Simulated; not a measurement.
Simulated powder pattern, neutron, λ = 1.5401 Å (kinematic, ideal powder, no thermal factors, coherent scattering alone; the 30 strongest lines at most, above 1 %, up to 2θ = 90°):

```json
[
 {"2θ (°)": "13.68", "d (Å)": "6.466", "I/Imax (%)": "100"},
 {"2θ (°)": "27.56", "d (Å)": "3.233", "I/Imax (%)": "5.6"},
 {"2θ (°)": "28.79", "d (Å)": "3.098", "I/Imax (%)": "24"},
 {"2θ (°)": "32.00", "d (Å)": "2.794", "I/Imax (%)": "80"},
 {"2θ (°)": "40.28", "d (Å)": "2.237", "I/Imax (%)": "82"},
 {"2θ (°)": "41.87", "d (Å)": "2.155", "I/Imax (%)": "1.7"},
 {"2θ (°)": "51.01", "d (Å)": "1.788", "I/Imax (%)": "43"},
 {"2θ (°)": "51.60", "d (Å)": "1.769", "I/Imax (%)": "55"},
 {"2θ (°)": "53.07", "d (Å)": "1.724", "I/Imax (%)": "47"},
 {"2θ (°)": "56.90", "d (Å)": "1.616", "I/Imax (%)": "5.1"},
 {"2θ (°)": "58.95", "d (Å)": "1.565", "I/Imax (%)": "8.7"},
 {"2θ (°)": "59.63", "d (Å)": "1.549", "I/Imax (%)": "6.6"},
 {"2θ (°)": "61.50", "d (Å)": "1.506", "I/Imax (%)": "26"},
 {"2θ (°)": "65.01", "d (Å)": "1.433", "I/Imax (%)": "29"},
 {"2θ (°)": "66.91", "d (Å)": "1.397", "I/Imax (%)": "36"},
 {"2θ (°)": "68.05", "d (Å)": "1.376", "I/Imax (%)": "4.7"},
 {"2θ (°)": "73.09", "d (Å)": "1.293", "I/Imax (%)": "8.1"},
 {"2θ (°)": "75.51", "d (Å)": "1.258", "I/Imax (%)": "32"},
 {"2θ (°)": "79.90", "d (Å)": "1.199", "I/Imax (%)": "19"},
 {"2θ (°)": "80.37", "d (Å)": "1.193", "I/Imax (%)": "9.7"},
 {"2θ (°)": "82.26", "d (Å)": "1.171", "I/Imax (%)": "8.6"},
 {"2θ (°)": "83.89", "d (Å)": "1.152", "I/Imax (%)": "35"},
 {"2θ (°)": "87.04", "d (Å)": "1.118", "I/Imax (%)": "20"},
 {"2θ (°)": "88.78", "d (Å)": "1.101", "I/Imax (%)": "52"}
]
```

The pattern belongs to a structure relaxed with plane-wave PAW PBE.

Which compound is it?
A. Hg, simple cubic
B. Si2Ni, P6/mmm (Ni on 1a, Si on 2d)
C. NaF, rock salt
D. PtS2, CdI2 type

D, PtS2, CdI2 type

Give the lattice parameters.

a = 3.577 Å, c = 6.466 Å.

Space group P-3m1 (CdI2 type). The PBE relaxation kept the symmetry of its start. The run is not spin-polarised. The volume lies over 15 % above that of the usual cell of this phase: another minimum, or an error of the functional. A crystal of weakly bound layers computed without a dispersion correction: the cell and the soft elastic constants depend strongly on that. Spin–orbit coupling is left out wherever it is not named.

Potentials: the later of the program's two PAW sets.
